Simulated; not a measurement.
## How far is this TeMo5 from the hull?

Theory: DFT PBE, scalar-relativistic, plane waves, PAW. Settings: cutoff 420 eV, Γ-centred meshes spaced at most about 0.3 Å⁻¹, and about 0.25 Å⁻¹ or finer for metals (2π included), Gaussian smearing. No spin polarisation.

Energies over the elements count from the elements' standard structures at the same level, with no fitted energy shifts.

All energies are static (0 K, no zero-point motion). Spin–orbit coupling, which can matter for Te, is left out. The reference form of Te is held partly by dispersion forces, which this level lacks.

The competitors are the elements and 2 reference phases of this chemical system (from databases or known types: Te2Mo, Te4Mo3), relaxed at the same level; other known phases may be missing.

The candidate was reached from: Be5Fe type (F-43m).

```
Te Mo
1.0
     0.00000    3.72222    3.72222
     3.72222    0.00000    3.72222
     3.72222    3.72222    0.00000
Te Mo
1 5
Direct
  0.25000 0.25000 0.25000
  0.87574 0.87574 0.87574
  0.87574 0.87574 0.37277
  0.87574 0.37277 0.87574
  0.37277 0.87574 0.87574
  0.50000 0.50000 0.50000
```

The lowest competing mixture at this composition:

```csv
phase,space group,source,share of atoms,ΔE_f (eV/atom)
Mo,-,element,0.7083,0.000
Te4Mo3,R-3 (No. 148),Materials Project,0.2917,-0.248
```

Question: What are the hull's energy here, the candidate's formation energy and its margin?

Answer: The hull lies at -0.072 eV/atom, the weighted sum of the last column. The candidate has 0.543 eV/atom, which is 0.61 eV/atom above it (0.62 eV/atom from unrounded values). The candidate matches no cell in the subsets of the Crystallography Open Database and the Materials Project at hand. The margin is far too high for a likely synthesis.
